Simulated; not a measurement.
The relaxed structure here is a generated cell of Cu: the first start was made by a random draw of sites in a space group, and the end was not matched to a known phase here, so it may be hypothetical. Known forms of Cu include space group No. 225.

The end point of a relaxation of Cu. The numbers are results of r2SCAN (plane waves to 500 eV, PAW, scalar-relativistic), not measurements.

```xyz
4
Lattice="5.2722 0.0000 0.0000 0.0000 5.2722 0.0000 0.0000 0.0000 2.4015" Properties=species:S:1:pos:R:3 pbc="T T T"
Cu     0.0000     1.5972     0.0000
Cu     0.0000     3.6750     1.2007
Cu     3.6750     0.0000     0.6004
Cu     1.5972     0.0000     1.8011
```

### Question
Determine the symmetry and give the standard cell with its independent sites.

### Answer
Space group P4₁22 (No. 91); a = b = 5.2722 Å, c = 2.4015 Å, α = β = γ = 90.00°

```json
[
 {"atom": "Cu", "site": "4a", "symmetry": ".2.", "x": "0.0000", "y": "0.3030", "z": "0.0000"}
]
```

### Question
Give the shortest distances between elements (the closest pairs, up to four, under 3.6 Å).

### Answer
Cu–Cu 2.34 Å.

Volume per atom: 16.69 Å³
Band gap: no gap (metallic)
Density of states at the Fermi level: about 0.20 states/eV/atom (0.05 eV Fermi–Dirac broadening, 9×9×19 k-mesh)

No spin polarisation in the result.

The run could not lose the symmetry of its start, so the end can be a saddle point.
